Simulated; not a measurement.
Input:

SiO2:
```cif
data_O8Si4
_chemical_formula_sum 'Si4 O8'
_space_group_name_H-M_alt 'P 1'
_space_group_IT_number 1
_cell_length_a 4.08141
_cell_length_b 5.04055
_cell_length_c 4.49564
_cell_angle_alpha 90.000
_cell_angle_beta 90.000
_cell_angle_gamma 90.000
loop_
_space_group_symop_operation_xyz
  'x, y, z'
loop_
_atom_site_label
_atom_site_type_symbol
_atom_site_fract_x
_atom_site_fract_y
_atom_site_fract_z
_atom_site_occupancy
Si1 Si 0.50000 0.34793 0.75000 1
Si2 Si 0.50000 0.65207 0.25000 1
Si3 Si 0.00000 0.15207 0.25000 1
Si4 Si 0.00000 0.84793 0.75000 1
O1 O 0.26840 0.61716 0.58016 1
O2 O 0.73160 0.38284 0.41984 1
O3 O 0.23160 0.88284 0.08016 1
O4 O 0.76840 0.11716 0.91984 1
O5 O 0.76840 0.88284 0.41984 1
O6 O 0.23160 0.11716 0.58016 1
O7 O 0.73160 0.61716 0.91984 1
O8 O 0.26840 0.38284 0.08016 1
```

This is the PBEsol-relaxed structure.

Q: All from PBEsol in a plane-wave PAW code, unless another level is named. Estimate the band gap.

A: 5.64 eV (direct).

Q: Give the weight of the conduction-edge state by species (Voronoi cells).

A: O 53 %, Si 47 %.

Q: Predict the valence-band maximum.

A: at Γ.

Space group Pbcn. The first step of the workflow began from a Materials Project structure, measured or hypothetical; the Crystallography Open Database copy checked does not list it. It is not the phase usual at ambient conditions (space group No. 92, 152, 154). The PBEsol relaxation kept the symmetry of its start; whether a distortion lowers the energy is not shown.

Potentials: the earlier of the program's two PAW sets. The files were generated under PBE; for other functionals the program regenerates the frozen cores, and for LDA and PBEsol the local potential too.
